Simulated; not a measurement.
# Two inputs for CdSe

This input was run with an electronic-structure code:

```yaml
crystal:
  lattice:
    - [4.3460853832, 0.0, 0.0]
    - [-2.1730426916, 3.7638203488, 0.0]
    - [0.0, 0.0, 7.08983988]
  atoms:
    - { symbol: Cd, position: [0.6666666667, 0.3333333333, 0.49995336] }
    - { symbol: Cd, position: [0.3333333333, 0.6666666667, 0.99995336] }
    - { symbol: Se, position: [0.6666666667, 0.3333333333, 0.87590664] }
    - { symbol: Se, position: [0.3333333333, 0.6666666667, 0.37590664] }
kpoints:
  mp_grid: { grid: [7, 7, 4] }
scf:
  occupations: { method: fermi_dirac, width: 0.02 }
  max_iter: 100
hamiltonian:
  xc: pbe
  pseudopotentials: { kind: paw }
  hubbard: { sites: [{ species: Se, l: p, u_eff: 40.0 }] }
output:
  forces: true
  stress: true
  populations: true
  efg: { contact_densities: true }
```

```sh
dft run input.yaml --threads 1 --pin off --max-ram 2560MiB --backend cpu --events-out ev --progress --plain --runs-dir out
```

It converged. Of its output the block on the nuclei alone is shown, without the SCF iterations, energies, forces and stress (one atom of each set):

```
--- PAW observables at the nuclei: V_zz in 10²¹ V/m², potentials from the cell's mean, atoms counted from 1 ---
  atom   1  Cd V_zz =    +0.131413   η = 0.0000   by run symmetry: allowed
            electrostatic potential = -7702.074486 V   contact ρ = 1035790.776482 e/Å³
  atom   3  Se V_zz =    +0.147842   η = 0.0000   by run symmetry: allowed
            electrostatic potential = -4713.673069 V   contact ρ = 262823.110681 e/Å³
```

Task: Can these gradients be trusted, and how do they compare with a run on standard settings?

Result: No. Against the standard input the change is `hamiltonian.hubbard`: not typed → {sites: [{species: Se, l: p, u_eff: 40.0}]}; `scf.max_iter`: not typed → 100. A site carries the number of its first atom; V_zz in 10²¹ V/m².

| site | atom | V_zz standard | η standard | V_zz here | η here |
| --- | --- | --- | --- | --- | --- |
| Cd | 1 | 0.24 | 0.00 | 0.13 | 0.00 |
| Se | 3 | 0.13 | 0.00 | 0.15 | 0.00 |

The largest change of V_zz is on Cd, from 0.24 to 0.13. SCF iterations: 7 and 9. The changed input holds an enormous U, so its numbers aren't properties of the crystal.

On the reference run: Without spin–orbit coupling (the program notes it for Cd) the gradients can shift by some per cent, and by up to a factor of two, as the program warns. With a gap of 0.6 eV on this mesh, small gradients can still move by 0.1 × 10²¹ V/m² or more as the k-mesh gets denser.

Time and hardware: of two timed runs behind this (inputs of 4 atoms), the shorter took 10 s of wall time and the longer 13 s, on one thread of Intel Xeon 6975P-C (Granite Rapids). The hosts were shared, so the times are rough. The program was a development build.
